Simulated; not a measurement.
A starting guess for Ta2C:

```yaml
crystal:
  lattice:
    - [4.20396, 0.00000, 0.00000]
    - [0.00000, 4.20396, 0.00000]
    - [0.00000, 0.00000, 6.41459]
  atoms:
    - { symbol: Ta, position: [0.00000, 0.00000, 0.00000] }
    - { symbol: Ta, position: [0.50000, 0.50000, 0.00000] }
    - { symbol: Ta, position: [0.50000, 0.00000, 0.27000] }
    - { symbol: Ta, position: [0.00000, 0.50000, 0.73000] }
    - { symbol: C, position: [0.50000, 0.00000, 0.70000] }
    - { symbol: C, position: [0.00000, 0.50000, 0.30000] }
```

What pressure and largest force component does r²SCAN (plane waves, PAW) find here?

-17.3 GPa and 4.81 eV/Å.

Cell and atoms are relaxed under the start's symmetry. What changes?

The volume shrinks by 29.5 % and the energy changes by -1480 meV/atom; space group P4/nmm. Structure at the end of this first relaxation, on a coarse k-mesh:
```yaml
crystal:
  lattice:
    - [3.50714, 0.00000, 0.00000]
    - [0.00000, 3.50714, 0.00000]
    - [0.00000, 0.00000, 6.50073]
  atoms:
    - { symbol: Ta, position: [0.00000, 0.00000, 0.00000] }
    - { symbol: Ta, position: [0.50000, 0.50000, 0.00000] }
    - { symbol: Ta, position: [0.50000, 0.00000, 0.36823] }
    - { symbol: Ta, position: [0.00000, 0.50000, 0.63177] }
    - { symbol: C, position: [0.50000, 0.00000, 0.72580] }
    - { symbol: C, position: [0.00000, 0.50000, 0.27420] }
```

The cell is a constructed one: a structure type filled with these elements; neither database checked (COD, Materials Project) lists it. COD files the formula under space group No. 164. Whether it is the stable phase at ambient conditions was not checked. Symmetry was held in the r²SCAN relaxation; its stability against distortions is not shown here. No spin polarisation was allowed. Scalar-relativistic: spin–orbit coupling is off unless named, which matters more the heavier the elements.

Potentials: the later of the program's two PAW sets.
